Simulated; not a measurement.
GaSb (zinc blende), relaxed with PBEsol (plane waves, PAW): a = b = c = 6.112 Å, α = β = γ = 90.00°.

* **gap (eV)**: none
* **ΔH_f (eV/atom)**: -0.12
* **B₀ by P(V) fit (GPa)**: 51.6
* **K_Hill (GPa)**: 51.5
* **G_Hill (GPa)**: 31.0
* **highest Γ mode, no LO–TO term (cm⁻¹)**: 219
* **Θ_D (K)**: 255

The same phase is relaxed and computed with r²SCAN in the same code. What are the cell and these values now?

a = 6.133 Å, b = 6.133 Å, c = 6.133 Å, α = 90.00°, β = 90.00°, γ = 90.00°.

* **gap (eV)**: 0.42
* **ΔH_f (eV/atom)**: -0.23
* **B₀ by P(V) fit (GPa)**: 52.8
* **K_Hill (GPa)**: 53.4
* **G_Hill (GPa)**: 34.8
* **highest Γ mode, no LO–TO term (cm⁻¹)**: 223
* **Θ_D (K)**: 270

All cells were relaxed under the symmetry of their starts (and spin orders); stability against distortions was not tested throughout. Spin–orbit coupling is left out wherever it is not named.

Potentials: the earlier of the program's two PAW sets. The files were generated under PBE; for other functionals the program regenerates the frozen cores, and for LDA and PBEsol the local potential too.

The program is a plane-wave DFT code.

Formation energies count from the lowest solids of the elements computed at the same level, not from gases.
